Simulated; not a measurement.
Cu (fcc (Cu type)) was relaxed and computed twice (plane waves, PAW), once with LDA and once with PBE.

|  | run 1 | run 2 |
|---|---|---|
| cell | a = b = c = 3.518 Å, α = β = γ = 90.00° | a = b = c = 3.6279 Å, α = β = γ = 90.00° |
| B₀ by P(V) fit (GPa) | 188 | 141 |

Which run used which functional?

Run 1 is LDA, run 2 is PBE.

All cells were relaxed under the symmetry of their starts (and spin orders); stability against distortions was not tested throughout. Rows with no word on spin ran without spin polarisation.

Potentials: the earlier of the program's two PAW sets. The files were generated under PBE; for other functionals the program regenerates the frozen cores, and for LDA and PBEsol the local potential too.

The program is a plane-wave DFT code.
